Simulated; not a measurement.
NbC (rock salt, Fm-3m) at seven volumes, r²SCAN (plane waves, PAW), scaled uniformly. One row is withheld.

```json
[
 {"V (Å³/atom)": "10.239", "P (GPa)": "35.68"},
 {"V (Å³/atom)": "10.577", "P (GPa)": "?"},
 {"V (Å³/atom)": "10.915", "P (GPa)": "10.10"},
 {"V (Å³/atom)": "11.252", "P (GPa)": "0.00"},
 {"V (Å³/atom)": "11.590", "P (GPa)": "-8.65"},
 {"V (Å³/atom)": "11.927", "P (GPa)": "-16.05"},
 {"V (Å³/atom)": "12.265", "P (GPa)": "-22.38"}
]
```

**Question.** Fit the shown pressures and predict the withheld one.

**Answer.** P = (3/2)B₀(x^(7/2) − x^(5/2))[1 + (3/4)(B′ − 4)(x − 1)] with x = (V₀/V)^(2/3). Least squares on the six rows gives V₀ = 11.252 Å³/atom, B₀ = 311 GPa, B′ = 4.15. At V = 10.577, x = 1.0421 and P = 21.88 GPa. The run itself gave 21.89 GPa.

The cell was relaxed with r²SCAN under the symmetry of its start; of distortions, only those at the zone centre were tested. The run is not spin-polarised.

Potentials: the later of the program's two PAW sets.
